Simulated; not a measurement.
CoPtW (P3m1), relaxed and computed with several functionals (plane waves, PAW).

| functional | a (Å) | c (Å) | V (Å³/atom) | ΔH_f (eV/atom) | spin order and moments (μB) |
|---|---|---|---|---|---|
| PBEsol | 2.715 | 6.471 | 13.77 | 0.06 | ferromagnetic; net 0.24 per atom; largest site about 0.8 |
| PBE | 2.750 | 6.553 | 14.31 | 0.07 | ferromagnetic; net 0.30 per atom; largest site about 1.0 |
| r²SCAN | 2.740 | 6.548 | 14.19 | 0.14 | ferromagnetic; net 0.50 per atom; largest site about 1.7 |

Spin orders computed, not proven ground states: CoPtW, P3m1 (Co on 1a, Pt on 1b, W on 1c) with PBEsol ferromagnetic; CoPtW, P3m1 (Co on 1a, Pt on 1b, W on 1c) with PBE ferromagnetic; CoPtW, P3m1 (Co on 1a, Pt on 1b, W on 1c) with r²SCAN ferromagnetic. Typed or built starts, not in the databases checked: CoPtW, P3m1 (Co on 1a, Pt on 1b, W on 1c). All cells were relaxed under the symmetry of their starts (and spin orders); stability against distortions was not tested throughout. Scalar-relativistic: spin–orbit coupling is off unless named, which matters more the heavier the elements.

Potentials: the earlier of the program's two PAW sets. The files were generated under PBE; for other functionals the program regenerates the frozen cores, and for LDA and PBEsol the local potential too.

The program is a plane-wave DFT code.

Formation energies count from the lowest solids of the elements computed at the same level, not from gases.
